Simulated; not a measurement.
MoRu3 (Cu3Au type, space group No. 221) at seven volumes, plane-wave PAW PBEsol, scaled uniformly. One row is withheld.

```json
[
 {"V (Å³/atom)": "12.573", "P (GPa)": "38.09"},
 {"V (Å³/atom)": "12.988", "P (GPa)": "?"},
 {"V (Å³/atom)": "13.402", "P (GPa)": "10.64"},
 {"V (Å³/atom)": "13.817", "P (GPa)": "-0.01"},
 {"V (Å³/atom)": "14.231", "P (GPa)": "-9.01"},
 {"V (Å³/atom)": "14.646", "P (GPa)": "-16.60"},
 {"V (Å³/atom)": "15.060", "P (GPa)": "-22.99"}
]
```

Question: Fit the shown pressures and predict the withheld one.

Answer: Third-order Birch–Murnaghan: P = (3/2)B₀(x^(7/2) − x^(5/2))[1 + (3/4)(B′ − 4)(x − 1)] with x = (V₀/V)^(2/3). Least squares on the six rows gives V₀ = 13.816 Å³/atom, B₀ = 325.1 GPa, B′ = 4.59. At V = 12.988, x = 1.0421 and P = 23.16 GPa. The run itself gave 23.23 GPa.

Space group Pm-3m (Cu3Au type). The cell is a constructed one: a structure type filled with these elements; neither database checked (COD, Materials Project) lists it. Whether it is the stable phase at ambient conditions was not checked. The cell was relaxed with PBEsol under the symmetry of its start; its stability against distortions is not shown here. No spin polarisation was allowed.

Potentials: the earlier of the program's two PAW sets. The files were generated under PBE; for other functionals the program regenerates the frozen cores, and for LDA and PBEsol the local potential too.
